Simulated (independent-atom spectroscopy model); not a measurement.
Ion backscattering of ThMn₂Si₂

Material: ThMn₂Si₂, density 7.792 g/cm³ (from a cell in the Crystallography Open Database). Simulated ion backscattering from a thin film (Rutherford cross sections with L'Ecuyer screening, mean atomic weights, no energy loss or resonances); ideal resolution, and atoms about as light as the ion give no peak.

Input settings:

```yaml
task: "rbs"
elements: ["Th", "Mn", "Si"]
counts: [1, 2, 2]
density: 7.792   # g/cm^3
ion: "He"
ion_energy: 1.5   # MeV
scattering_angle: 150   # deg
```

Conditions: 1.5 MeV ⁴He ions, scattering angle 150°.

```csv
energy (keV),assignment,relative intensity,kinematic factor,cross section (b/sr)
878,Si,4.8,0.5852,0.499
1142,Mn,15.6,0.7615,1.63
1406,Th,100.0,0.9376,20.9
```

Question: How do the shares of the listed intensity compare with the atomic fractions?

Answer: Th: 83.0 % of the intensity, 20.0 % of the atoms; Mn: 13.0 % of the intensity, 40.0 % of the atoms; Si: 4.0 % of the intensity, 40.0 % of the atoms. The Rutherford cross section grows roughly as Z².
